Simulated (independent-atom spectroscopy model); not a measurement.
Simulated ion backscattering from a thin film (Rutherford cross sections with L'Ecuyer screening, mean atomic weights, no energy loss or resonances); ideal resolution, and atoms about as light as the ion give no peak. Conditions: 2.3 MeV ⁴He ions, scattering angle 170°.

**Question.** Every element of the compound shows at least one peak. Which elements are present, and in what ratio?

```csv
energy (keV),relative intensity
1398,21.6
1693,49.6
1730,14.6
1791,18.2
1880,100.0
```

In this model the signal per atom, relative to the largest, is 0.216 for the peak at 1398, 0.496 for the peak at 1693, 0.583 for the peak at 1730, 0.726 for the peak at 1791, 1.00 for the peak at 1880.

**Answer.** Cr₄FeCuSe₄S₄. Assignments: 1398 S, 1693 Cr, 1730 Fe, 1791 Cu, 1880 Se. Intensity over signal per atom gives S 21.6/0.216 ≈ 100, Cr 49.6/0.496 ≈ 100, Fe 14.6/0.583 ≈ 25, Cu 18.2/0.726 ≈ 25, Se 100.0/1.00 ≈ 100, in the ratio 4 : 4 : 1 : 1 : 4.
